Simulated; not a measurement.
The relaxed structure here is a generated cell of MoP: the first start was made by placing the elements on the sites of a structure type, and the end was not matched to a known phase here, so it may be hypothetical.

One stationary structure of MoP. Space group P6₃/mmc (No. 194). Method: PBEsol (plane waves to 420 eV, PAW, scalar-relativistic).

```cif
data_Mo4P4
_chemical_formula_sum 'Mo4 P4'
_space_group_name_H-M_alt 'P63/mmc'
_space_group_IT_number 194
_space_group_name_Hall '-P 6c 2c'
_cell_length_a 3.06750
_cell_length_b 3.06750
_cell_length_c 13.86921
_cell_angle_alpha 90.000
_cell_angle_beta 90.000
_cell_angle_gamma 120.000
loop_
_atom_site_label
_atom_site_type_symbol
_atom_site_symmetry_multiplicity
_atom_site_Wyckoff_symbol
_atom_site_fract_x
_atom_site_fract_y
_atom_site_fract_z
_atom_site_occupancy
Mo1 Mo 4 f 0.66667 0.33333 0.13140 1
P1 P 2 a 0.00000 0.00000 0.00000 1
P2 P 2 c 0.33333 0.66667 0.25000 1
```

```json
{
  "volume_per_atom": "14.13 Å³",
  "density": "7.46 g/cm³",
  "band_gap": "no gap (metallic)",
  "Density of states at the Fermi level": "about 0.84 states/eV/atom (0.05 eV Fermi–Dirac broadening, 17×17×4 k-mesh)",
  "shortest_distances": "Mo–P 2.42 Å; Mo–Mo 3.07 Å; P–P 3.07 Å",
  "k-mesh": "17×17×4"
}
```

No spin polarisation in the result.

The run could not lose the symmetry of its start: the end is stationary, and may be a saddle point rather than a minimum.
